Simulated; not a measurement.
NaCuO₂:
```
CELL_PARAMETERS angstrom
      3.19397     1.36458     0.00000
     -3.19397     1.36458     0.00000
     -3.10713     0.00000     5.22241
ATOMIC_POSITIONS crystal
  Na 0.00000 0.00000 0.50000
  Cu 0.00000 0.00000 0.00000
  O  0.56814 0.43186 0.22702
  O  0.43186 0.56814 0.77298
```

Relaxed with r²SCAN. Independent-particle spectrum: no excitons, no local fields, no scissors shift; 0.1 eV broadening; ε₁ of the summed bands alone.

Tabulate the dielectric function from r²SCAN (plane waves, PAW).



```tsv
E (eV)	ε₁ xx	ε₂ xx	ε₁ yy	ε₂ yy	ε₁ zz	ε₂ zz
0.0	2.86	0.00	8.21	0.00	5.80	0.00
0.5	2.88	0.00	8.39	0.00	5.92	0.00
1.0	2.96	0.00	9.02	0.00	6.34	0.00
1.5	3.05	0.36	10.53	0.38	7.42	0.63
2.0	2.81	0.39	12.86	1.32	7.78	1.70
2.5	2.84	0.28	21.30	4.76	8.67	6.29
3.0	2.94	0.34	0.71	30.82	4.09	5.03
3.5	2.88	0.44	-9.07	9.93	5.87	6.34
4.0	2.65	0.12	-5.13	4.12	-0.79	1.74
4.5	3.01	0.04	-2.45	1.73	3.46	0.13
5.0	3.26	0.46	-1.01	1.75	5.31	8.78
5.5	3.17	0.29	0.33	0.96	-1.08	5.02
6.0	3.58	0.18	1.70	0.98	0.29	2.76
6.5	4.72	0.47	0.90	2.55	0.70	2.54
7.0	4.55	1.43	0.80	1.49	0.11	1.89
7.5	5.25	2.35	1.79	1.39	0.94	1.65
8.0	2.86	5.23	0.92	3.49	0.36	1.79
8.5	1.92	3.64	0.40	2.45	0.51	1.32
9.0	1.55	2.86	-0.30	0.93	0.59	1.00
9.5	-0.69	3.70	0.32	1.37	1.08	0.86
10.0	0.21	1.49	0.64	0.75	1.51	0.71
10.5	0.86	1.37	1.22	0.72	1.61	1.44
11.0	1.08	1.31	1.31	0.84	1.36	1.47
11.5	1.44	1.50	1.71	1.03	1.23	1.78
12.0	1.07	2.08	1.77	1.98	0.95	1.26
```

From ε at 2.3 eV (xx: 2.83 + 0.26i), find n, k, the normal reflectivity and the absorption coefficient.

n = 1.68, k = 0.077, R = 7 %, α = 2kE/ħc = 18000 cm⁻¹.

With all bands, ε∞ without local fields is 3.07 (xx), 8.40 (yy), 6.00 (zz). DFPT, with local fields, gives 2.84 (xx), 8.25 (yy), 3.97 (zz).

Space group C2/m. The workflow started from a Materials Project entry (that database holds measured and hypothetical structures alike); the Crystallography Open Database files this formula in space group No. 12, but the cells were not matched. Its standing as an ambient phase is unchecked. The r²SCAN relaxation kept the symmetry of its start; of distortions, only those at the zone centre were tested. No spin polarisation was allowed. No Hubbard U is applied.

Potentials: the later of the program's two PAW sets.
